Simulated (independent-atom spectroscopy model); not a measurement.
Microprobe k-ratios of YbTlS₂

Material: YbTlS₂, density 7.489 g/cm³ (from a DFT-relaxed cell). Simulated microprobe data: single-scattering Monte Carlo (8000 tracks, Dirac elastic cross sections, Joy-Luo stopping), k-ratios against notional pure-element standards, absorption on the way out, no fluorescence or Coster-Kronig feeding. H to Be give no line.

Beam 15 keV at normal incidence, take-off angle 52.5°.

| line | mass share (%) | k-ratio | k / mass fraction | escaping fraction | mean depth (nm) |
| --- | --- | --- | --- | --- | --- |
| Yb Lα | 39.2 | 0.368 | 0.94 | 0.97 | 160 |
| Tl Mα | 46.3 | 0.370 | 0.80 | 0.71 | 240 |
| S Kα | 14.5 | 0.146 | 1.01 | 0.72 | 240 |

Run: 2.6 s of CPU time on 1 thread of Intel(R) Xeon(R) Processor @ 2.60GHz (shared host), peak memory 0.87 GiB. The time includes the standards where they had not yet been cached.
